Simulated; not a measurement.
An input:

Input:
```yaml
crystal:
  lattice:
    - [-2.4023859353, 3.9645281028, 3.9524877514]
    - [2.4023859353, -3.9645281028, 3.9524877514]
    - [2.4023859353, 3.9645281028, -3.9524877514]
  atoms:
    - { symbol: Sr, position: [0.3006627048, 0.5506627048, 0.75] }
    - { symbol: Sr, position: [0.6993372952, 0.4493372952, 0.25] }
    - { symbol: Al, position: [0.2700810611, 0.8395097675, 0.4305712935] }
    - { symbol: Al, position: [0.7299189389, 0.1604902325, 0.5694287065] }
    - { symbol: Al, position: [0.908938474, 0.8395097675, 0.0694287065] }
    - { symbol: Al, position: [0.091061526, 0.1604902325, 0.9305712935] }
kpoints:
  mp_grid: { grid: [10, 10, 10] }
hamiltonian:
  xc: r2scan
  pseudopotentials: { kind: paw }
scf:
  occupations: { method: gaussian, width: 0.1 }
relax:
  f_tol: 0.01
  max_steps: 60
  cell: { stress_tol: 0.008 }
output: { eigenvalues: true }
```

How many symmetry operations and irreducible k-points will the run report?

8 operations, 171 of 1000 k-points.

With a cutoff of 500 eV, how many plane waves at Γ?

3837.

It took very roughly 3 core-minutes on shared server cores.

Space group Imma. The first step of the workflow began from a Materials Project structure, measured or hypothetical; the Crystallography Open Database copy checked does not list it. Its standing as an ambient phase is unchecked. The r²SCAN relaxation kept the symmetry of its start; its stability against distortions is not shown here.

Potentials: the later of the program's two PAW sets.

The program is a plane-wave DFT code.
